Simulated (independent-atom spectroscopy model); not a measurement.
**Simulated characterisation of YbIn₅Co**

Density 8.664 g/cm³ (from a cell in the Crystallography Open Database); formula mass 806 g/mol; mass fractions Yb 21.5 %, In 71.2 %, Co 7.3 %.

**X-ray optical constants.** Computed refractive index n = 1 − δ + iβ (Henke tables, independent atoms, no near-edge structure). The attenuation length counts photoabsorption alone, and no critical angle is given where β exceeds 0.3 δ.

```
hν (eV)          δ          β  attenuation length (μm)  critical angle (°)
    231  9.692e-03  4.150e-03                    0.103                   –
  524.9  1.734e-03  2.391e-03                   0.0786                   –
    759  1.516e-03  1.184e-03                    0.110                   –
   1740  4.235e-04  1.370e-04                    0.414                   –
 4510.8  6.863e-05  1.661e-05                     1.32               0.671
   5740  4.491e-05  7.061e-06                     2.43               0.543
 8047.8  2.294e-05  2.278e-06                     5.38               0.388
 9251.7  1.733e-05  1.703e-06                     6.26               0.337
17479.3  4.946e-06  1.925e-07                     29.3               0.180
```

The total electron density is 2.21 per Å³.

**X-ray fluorescence.** Calculated with the Sherman equation for a thick sample under monochromatic light: primary fluorescence only, ideal detector. Only a fixed set of main lines is modelled (Kα, Kβ; from Sc Lℓ, Lη, Lα, Lβ1-4,6,15, Lγ1-3; from Gd Mα and Mβ, which are rough), and Siegbahn partners within 80 eV are merged at their weighted mean. Lines under 1 keV or 0.3 % are left out.

Conditions: 17.479 keV photons, incidence 60°, take-off 40° from the surface.

| energy (keV) | assignment | relative intensity | depth (μm) |
| --- | --- | --- | --- |
| 1.522 | Yb Mα1,2 | 1.7 | 0.27 |
| 1.570 | Yb Mβ | 0.43 | 0.24 |
| 2.905 | In Lℓ | 0.48 | 0.82 |
| 3.286 | In Lα1,2 | 17.1 | 1.1 |
| 3.487 | In Lβ1 | 8.1 | 1.3 |
| 3.559 | In Lβ3,4 | 4.4 | 1.3 |
| 3.714 | In Lβ2,15 | 2.5 | 1.5 |
| 3.922 | In Lγ1 | 0.59 | 0.82 |
| 4.160 | In Lγ2,3 | 0.47 | 0.74 |
| 6.545 | Yb Lℓ | 3.3 | 2.0 |
| 6.925 | Co Kα1,2 | 58.0 | 2.3 |
| 7.411 | Yb Lα1,2 | 100.0 | 2.7 |
| 7.580 | Yb Lη | 1.7 | 2.8 |
| 7.649 | Co Kβ1,3 | 9.9 | 2.9 |
| 8.313 | Yb Lβ4 | 13.4 | 3.2 |
| 8.402 | Yb Lβ1 | 74.2 | 3.2 |
| 8.456 | Yb Lβ6 | 1.3 | 3.3 |
| 8.537 | Yb Lβ3 | 18.8 | 3.4 |
| 8.757 | Yb Lβ2,15 | 22.9 | 3.6 |
| 9.780 | Yb Lγ1 | 15.7 | 3.9 |
| 10.121 | Yb Lγ2,3 | 9.2 | 3.8 |

The depth is the 1/e sampling depth of each line in this geometry.

**Photoelectron survey.** Simulated survey. Each area is atoms × Dirac-Hartree-Slater cross section × dipole angular factor (unpolarised light) × TPP-2M mean free path, with flat transmission and tabulated elemental binding energies, so there are no chemical shifts. The TPP-2M gap parameter is set to 0, which shortens the paths if the solid is an insulator. At this photon energy non-dipole terms are ignored and TPP-2M is extrapolated. Listed are full shells bound by more than 14 eV, with kinetic energy above 150 eV and area above 1 % of the strongest (a doublet is listed only if both partners pass the cuts on binding and kinetic energy, and then whole if its stronger partner passes 1 %); Auger lines and the 2s levels of N, O and F are left out, and shallow levels are bands in real solids.

Conditions: photon energy 5414.7 eV, 60° between source and analyser.

```tsv
binding energy (eV)	assignment	relative intensity
16.9	In 4d5/2	1.6
17.7	In 4d3/2	1.1
73.5	In 4p	9.5
122.9	In 4s	4.5
182.4	Yb 4d5/2	3.9
191.2	Yb 4d3/2	2.9
339.7	Yb 4p3/2	5.2
388.7	Yb 4p1/2	2.8
443.9	In 3d5/2	12.0
451.4	In 3d3/2	8.6
480.5	Yb 4s	2.5
665.3	In 3p3/2	32.5
703.2	In 3p1/2	17.8
778.1	Co 2p3/2	3.0
793.2	Co 2p1/2	1.6
827.2	In 3s	19.6
925.1	Co 2s	4.4
1528.0	Yb 3d5/2	17.4
1576.0	Yb 3d3/2	12.7
1950.0	Yb 3p3/2	17.3
2173.0	Yb 3p1/2	8.7
2398.0	Yb 3s	6.3
3730.0	In 2p3/2	100.0
3938.0	In 2p1/2	50.2
4238.0	In 2s	30.8
```

**Electron mean free paths.** Computed with TPP-2M (inelastic) and free-atom Dirac partial waves (elastic, transport); the effective attenuation length for overlayers is L = λ(1 − 0.738 ω) with albedo ω = λ/(λ + λ_tr). The TPP-2M gap parameter is set to 0, which shortens the paths if the solid is an insulator. Both formulas are extrapolated above 2 keV.

TPP-2M valence count per formula unit: 32; free-electron plasmon energy 16.9 eV.

```
energy (eV)  inelastic λ (nm)  elastic (nm)  transport (nm)  albedo  attenuation length (nm)
        100             0.534         0.339           0.871   0.380                    0.384
        300             0.889         0.503            1.54   0.367                    0.649
        346             0.972         0.538            1.69   0.365                    0.710
        500              1.24         0.641            2.14   0.366                    0.905
        819              1.76         0.818            3.39   0.342                     1.32
       1000              2.04         0.903            4.16   0.329                     1.55
       5000              7.31          2.14            33.1   0.181                     6.34
      10000              13.0          3.27            92.4   0.124                     11.9
```
